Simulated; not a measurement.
BeO:
Space group P6₃mc (No. 186); a = b = 2.6648 Å, c = 4.3295 Å, α = β = 90.00°, γ = 120.00°

| atom | site | symmetry | x | y | z |
|---|---|---|---|---|---|
| Be | 2b | 3m. | 0.3333 | 0.6667 | 0.0000 |
| O | 2b | 3m. | 0.3333 | 0.6667 | 0.3775 |

Relaxed with LDA.

**Question.** Which orbitals make up the states near the band edges in LDA (plane waves, PAW)?

**Answer.** Top 1 eV of the valence band: O 2p 97 %. Bottom 1 eV of the conduction band: Be 2s 46 %, O 2s 34 %, O 2p 6 %, outside the projected shells 15 %. Projections are on Löwdin-orthogonalised atomic valence shells; empty p or d shells of many metals are not among them.

**Question.** Tabulate the density of states.

**Answer.** States/eV per cell of 4 atoms, in 0.25 eV bins, energy from the valence-band maximum.

| E (eV) | total | O 2p | Be 2s | O 2s |
|---|---|---|---|---|
| -6.70 | 0.00 | 0.00 | 0.00 | 0.00 |
| -6.45 | 0.06 | 0.05 | 0.01 | 0.00 |
| -6.20 | 0.15 | 0.13 | 0.01 | 0.00 |
| -5.95 | 1.16 | 1.03 | 0.09 | 0.01 |
| -5.70 | 1.73 | 1.54 | 0.11 | 0.02 |
| -5.45 | 1.99 | 1.76 | 0.12 | 0.03 |
| -5.20 | 1.86 | 1.64 | 0.13 | 0.04 |
| -4.95 | 1.59 | 1.38 | 0.13 | 0.04 |
| -4.70 | 1.50 | 1.30 | 0.11 | 0.04 |
| -4.45 | 1.54 | 1.34 | 0.10 | 0.05 |
| -4.20 | 1.65 | 1.44 | 0.11 | 0.05 |
| -3.95 | 1.01 | 0.88 | 0.06 | 0.04 |
| -3.70 | 1.64 | 1.47 | 0.09 | 0.03 |
| -3.45 | 1.87 | 1.68 | 0.09 | 0.03 |
| -3.20 | 1.61 | 1.46 | 0.06 | 0.03 |
| -2.95 | 2.03 | 1.86 | 0.07 | 0.03 |
| -2.70 | 2.41 | 2.24 | 0.06 | 0.02 |
| -2.45 | 2.39 | 2.23 | 0.04 | 0.02 |
| -2.20 | 2.48 | 2.33 | 0.04 | 0.02 |
| -1.95 | 2.70 | 2.54 | 0.03 | 0.02 |
| -1.70 | 3.32 | 3.16 | 0.02 | 0.01 |
| -1.45 | 4.22 | 4.04 | 0.02 | 0.01 |
| -1.20 | 3.39 | 3.25 | 0.01 | 0.01 |
| -0.95 | 2.36 | 2.28 | 0.00 | 0.01 |
| -0.70 | 1.58 | 1.54 | 0.00 | 0.00 |
| -0.45 | 1.09 | 1.06 | 0.00 | 0.00 |
| -0.20 | 0.63 | 0.61 | 0.00 | 0.00 |
| 0.05 | 0.04 | 0.04 | 0.00 | 0.00 |
| 0.30 | 0.00 | 0.00 | 0.00 | 0.00 |
| 0.55 | 0.00 | 0.00 | 0.00 | 0.00 |
| 0.80 | 0.00 | 0.00 | 0.00 | 0.00 |
| 1.05 | 0.00 | 0.00 | 0.00 | 0.00 |
| 1.30 | 0.00 | 0.00 | 0.00 | 0.00 |
| 1.55 | 0.00 | 0.00 | 0.00 | 0.00 |
| 1.80 | 0.00 | 0.00 | 0.00 | 0.00 |
| 2.05 | 0.00 | 0.00 | 0.00 | 0.00 |
| 2.30 | 0.00 | 0.00 | 0.00 | 0.00 |
| 2.55 | 0.00 | 0.00 | 0.00 | 0.00 |
| 2.80 | 0.00 | 0.00 | 0.00 | 0.00 |
| 3.05 | 0.00 | 0.00 | 0.00 | 0.00 |
| 3.30 | 0.00 | 0.00 | 0.00 | 0.00 |
| 3.55 | 0.00 | 0.00 | 0.00 | 0.00 |
| 3.80 | 0.00 | 0.00 | 0.00 | 0.00 |
| 4.05 | 0.00 | 0.00 | 0.00 | 0.00 |
| 4.30 | 0.00 | 0.00 | 0.00 | 0.00 |
| 4.55 | 0.00 | 0.00 | 0.00 | 0.00 |
| 4.80 | 0.00 | 0.00 | 0.00 | 0.00 |
| 5.05 | 0.00 | 0.00 | 0.00 | 0.00 |
| 5.30 | 0.00 | 0.00 | 0.00 | 0.00 |
| 5.55 | 0.00 | 0.00 | 0.00 | 0.00 |
| 5.80 | 0.00 | 0.00 | 0.00 | 0.00 |
| 6.05 | 0.00 | 0.00 | 0.00 | 0.00 |
| 6.30 | 0.00 | 0.00 | 0.00 | 0.00 |
| 6.55 | 0.00 | 0.00 | 0.00 | 0.00 |
| 6.80 | 0.00 | 0.00 | 0.00 | 0.00 |
| 7.05 | 0.00 | 0.00 | 0.00 | 0.00 |
| 7.30 | 0.00 | 0.00 | 0.00 | 0.00 |
| 7.55 | 0.00 | 0.00 | 0.00 | 0.00 |
| 7.80 | 0.00 | 0.00 | 0.00 | 0.00 |
| 8.05 | 0.02 | 0.00 | 0.01 | 0.01 |
| 8.30 | 0.07 | 0.00 | 0.04 | 0.03 |
| 8.55 | 0.12 | 0.01 | 0.06 | 0.04 |
| 8.80 | 0.22 | 0.01 | 0.09 | 0.06 |
| 9.05 | 0.74 | 0.03 | 0.18 | 0.09 |
| 9.30 | 1.52 | 0.07 | 0.36 | 0.15 |
| 9.55 | 2.27 | 0.12 | 0.47 | 0.17 |
| 9.80 | 1.93 | 0.11 | 0.41 | 0.12 |
| 10.05 | 1.62 | 0.09 | 0.33 | 0.09 |
| 10.30 | 1.47 | 0.08 | 0.27 | 0.06 |
| 10.55 | 1.13 | 0.06 | 0.20 | 0.04 |
| 10.80 | 1.08 | 0.06 | 0.20 | 0.04 |
| 11.05 | 1.01 | 0.06 | 0.20 | 0.04 |
| 11.30 | 0.71 | 0.04 | 0.15 | 0.02 |
| 11.55 | 0.57 | 0.03 | 0.12 | 0.02 |
| 11.80 | 0.49 | 0.02 | 0.10 | 0.01 |

Space group P6_3mc (wurtzite). The LDA relaxation kept the symmetry of its start; phonons on a q-mesh show no instability.

Potentials: the earlier of the program's two PAW sets. The files were generated under PBE; for other functionals the program regenerates the frozen cores, and for LDA and PBEsol the local potential too.
